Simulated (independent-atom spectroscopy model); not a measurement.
**X-ray reflectivity of Rh / Si**

Calculated: specular X-ray reflectivity by Parratt recursion with Névot-Croce roughness and Henke factors; no beam divergence or background; θ is the grazing angle of incidence, not 2θ. Photon energy 8047.8 eV; layers from the top.

```
layer  density (g/cm³)  thickness (nm)  roughness of its top (nm)
   Rh            10.84              23                        0.8
   Si             2.33       substrate                       0.56
```

(θ (°), log₁₀ R): (0.090, -0.02), (0.130, -0.02), (0.170, -0.03), (0.210, -0.04), (0.250, -0.05), (0.290, -0.06), (0.330, -0.08), (0.370, -0.11), (0.410, -0.16), (0.450, -0.35), (0.490, -1.01), (0.530, -0.88), (0.570, -1.51), (0.610, -1.71), (0.650, -1.42), (0.690, -1.80), (0.730, -2.85), (0.770, -2.08), (0.810, -1.96), (0.850, -2.41), (0.890, -3.69), (0.930, -2.61), (0.970, -2.43), (1.010, -2.75), (1.050, -4.08), (1.090, -3.29), (1.130, -2.89), (1.170, -3.03), (1.210, -3.77), (1.250, -4.36), (1.290, -3.43), (1.330, -3.35), (1.370, -3.73), (1.410, -5.27), (1.450, -4.14), (1.490, -3.77), (1.530, -3.88), (1.570, -4.51), (1.610, -5.19), (1.650, -4.33), (1.690, -4.19), (1.730, -4.47), (1.770, -5.25), (1.810, -5.08), (1.850, -4.65), (1.890, -4.67), (1.930, -5.06), (1.970, -5.64), (2.010, -5.25), (2.050, -5.04), (2.090, -5.18), (2.130, -5.60), (2.170, -5.84), (2.210, -5.55), (2.250, -5.48), (2.290, -5.68), (2.330, -6.05), (2.370, -6.08), (2.410, -5.91), (2.450, -5.94)

The reflectivity stays below one half from 0.45° on. Away from its ends the grid shows 12 minima deeper than 0.02 in log₁₀ R, and log₁₀ R is -5.9 at 2.45°.
